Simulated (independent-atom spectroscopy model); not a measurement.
Electron backscattering and penetration of PrZn₃P₃

Material: PrZn₃P₃, density 5.071 g/cm³ (from a cell in the Crystallography Open Database). Monte Carlo simulation with 6000 electron tracks, free-atom Dirac elastic cross sections and the Joy-Luo stopping power; no straggling, secondaries or channelling.

Beam tilt 45° from the normal.

| beam (keV) | backscatter coefficient | mean exit energy / beam energy | depth holding 99 % of tracks (nm) | median deposition depth (nm) | radius holding 90 % of exits (nm) |
| --- | --- | --- | --- | --- | --- |
| 5 | 0.41 | 0.73 | 180 | 50 | 110 |
| 15 | 0.44 | 0.74 | 1100 | 290 | 650 |
| 25 | 0.43 | 0.75 | 2500 | 710 | 1500 |

Run: 1.5 s of CPU time on 1 thread of Intel(R) Xeon(R) Processor @ 2.60GHz (shared host), peak memory 0.87 GiB.
